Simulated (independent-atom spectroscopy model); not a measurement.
Calculated by the mixture rule from the Elam, Ravel and Sieber tables (narrow beam). Densities come from database cells, mostly DFT-relaxed, and some compounds are hypothetical. Photon energy 150 keV.

Problem. Which material comes closest to a target of 8.4 for narrow-beam half-value layer (mm)?
A. RbPrMo₂O₈ (4.462 g/cm³)
B. LiZn₃ (6.176 g/cm³)
C. Pr₃Si₂Ni₆ (7.706 g/cm³)
D. PrCoSb₂ (7.701 g/cm³)
E. Li₄Mn₂Co₃Cu₃O₁₆ (4.714 g/cm³)
F. Y₄CdRu (5.98 g/cm³)

Solution. E. The values are PrCoSb₂ 1.35; Pr₃Si₂Ni₆ 1.58; Y₄CdRu 2.78; RbPrMo₂O₈ 3.33; LiZn₃ 4.88; Li₄Mn₂Co₃Cu₃O₁₆ 8.21.
